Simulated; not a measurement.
SiW (rock salt), relaxed and computed with several functionals (plane waves, PAW).

```csv
functional,a (Å),ΔH_f (eV/atom),B₀ by P(V) fit (GPa)
r²SCAN,4.998,0.65,199
PBE,5.026,0.58,188
PBEsol,4.980,0.55,201
LDA,4.949,0.54,208
```

Constructed cells (a structure type filled with these elements, in neither database checked): SiW, rock salt. Unstable at this level: SiW, rock salt with PBEsol; SiW, rock salt with LDA. All cells were relaxed under the symmetry of their starts (and spin orders); stability against distortions was not tested throughout. Rows with no word on spin ran without spin polarisation. Spin–orbit coupling is left out wherever it is not named.

Potentials: the later of the program's two PAW sets.

The program is a plane-wave DFT code.

Formation energies count from the lowest solids of the elements computed at the same level, not from gases.
